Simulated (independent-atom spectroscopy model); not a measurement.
**CeTe₃: microprobe k-ratios**

Material: CeTe₃, density 6.974 g/cm³ (from a cell in the Crystallography Open Database). Simulated microprobe data: single-scattering Monte Carlo (8000 tracks, Dirac elastic cross sections, Joy-Luo stopping), k-ratios against notional pure-element standards, absorption on the way out, no fluorescence or Coster-Kronig feeding. H to Be give no line.

Input settings:

```yaml
task: "epma"
elements: ["Ce", "Te"]
counts: [1, 3]
density: 6.974   # g/cm^3
beam_energy: 10.0   # keV
take_off_angle: 40   # deg
```

Beam 10 keV at normal incidence, take-off angle 40°.

```tsv
line	mass share (%)	k-ratio	k / mass fraction	escaping fraction	mean depth (nm)
Ce Lα	26.8	0.257	0.96	0.93	92
Te Lα	73.2	0.722	0.99	0.95	110
```

Run: 0.33 s of CPU time on 1 thread of Intel(R) Xeon(R) Processor @ 2.60GHz (shared host), peak memory 0.87 GiB. The time includes the standards where they had not yet been cached.
